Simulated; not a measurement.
# NbRu: stiffness from a series of strains

```yaml
crystal:
  lattice:
    - [3.18400, 0.00000, 0.00000]
    - [0.00000, 3.18400, 0.00000]
    - [0.00000, 0.00000, 3.18400]
  atoms:
    - { symbol: Nb, position: [0.00000, 0.00000, 0.00000] }
    - { symbol: Ru, position: [0.50000, 0.50000, 0.50000] }
```

Atom numbers follow the list: Nb1, Ru2.

The geometry is COD entry 1523398, unchecked; take it as a test cell.

Spin polarisation is left out, and whether a magnetic state lies lower isn't shown here.

All numbers below come from DFT, PBEsol, all-electron LAPW, scalar-relativistic.

Numerical set-up: a Γ-centred 11×11×11 k mesh, Fermi–Dirac smearing of 0.03 eV, basis error target 0.25 meV/atom, no spin polarisation.

The strain is applied along the Cartesian axes of the cell as listed (the other components stay zero). Fractional coordinates are held (clamped ions).

σ is the change of stress from the unstrained cell, whose pressure is -9.95 GPa (positive in compression); in σ tension is positive, so slopes are stress–strain coefficients at that pressure. In a metal the k mesh adds noise.

Only quantities that a quadratic follows smoothly over the whole series are listed; rougher ones are left out.

```tsv
εxx = εyy	σzz (GPa)	σxx (GPa)
-0.0200	-10.98	-8.52
-0.0100	-4.90	-4.21
0.0000	0.00	0.00
0.0200	7.96	7.34
```

Task: Fit the series and read off the stiffness at zero strain.

Result: Least-squares fits y = p0 + p1 x + p2 x² to the rows give σzz (GPa): p1 = 472, p2 = -4000; σxx (GPa): p1 = 397, p2 = -1400. So 2 C12 = 472 GPa and C11 + C12 = 397 GPa.

Task: One run, at εxx = εyy = 0.0100, is withheld. Predict its row.

Result: The fits give 4.42, 3.79; the run gave 4.13, 3.92.

Time and hardware: 5 timed runs behind this (inputs of 2 atoms) took 19 to 30 s of wall time each (median 29 s), on one thread of Intel Xeon 6975P-C (Granite Rapids). Launch command: `dft run input.yaml --threads 1 --pin off --max-ram 3072MiB --backend cpu --events-out ev --progress --plain --runs-dir out`. The hosts were shared with other jobs. The program was a development build.
